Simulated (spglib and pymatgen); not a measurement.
# Mg2H6Os: a form to analyse

An unreduced description of a crystal follows.

```
CELL_PARAMETERS angstrom
      6.63527     3.31764     3.31764
      0.00000     3.31764     3.31764
      3.31764    -3.31764     0.00000
ATOMIC_POSITIONS crystal
  H  0.29280 0.92115 0.85060
  H  0.29280 0.92115 0.34292
  H  0.78512 0.42883 0.85060
  H  0.78512 0.42883 0.35828
  H  0.29280 0.41347 0.34292
  H  0.78512 0.93651 0.35828
  Mg 0.28896 0.42499 0.85060
  Mg 0.78896 0.92499 0.85060
  Os 0.03896 0.17499 0.85060
```

### Question
What is the symmetry of this crystal? Give space group, standard cell and sites.

### Answer
Cubic, point group m-3m, Pearson symbol cF36; the primitive cell holds 9 atoms. Sites, in one of the equivalent choices of origin:

Space group Fm-3m (No. 225); a = b = c = 6.635 Å, α = β = γ = 90.00°

| atom | site | symmetry | x | y | z |
|---|---|---|---|---|---|
| Mg | 8c | -43m | 0.2500 | 0.2500 | 0.2500 |
| H | 24e | 4m.m | 0.0000 | 0.0000 | 0.2538 |
| Os | 4a | m-3m | 0.0000 | 0.0000 | 0.0000 |

The structure is the DFT-relaxed one (GGA, GGA+U or r2SCAN) of Materials Project entry mp-643002. Analysis: spglib and pymatgen, 0.01 Å.
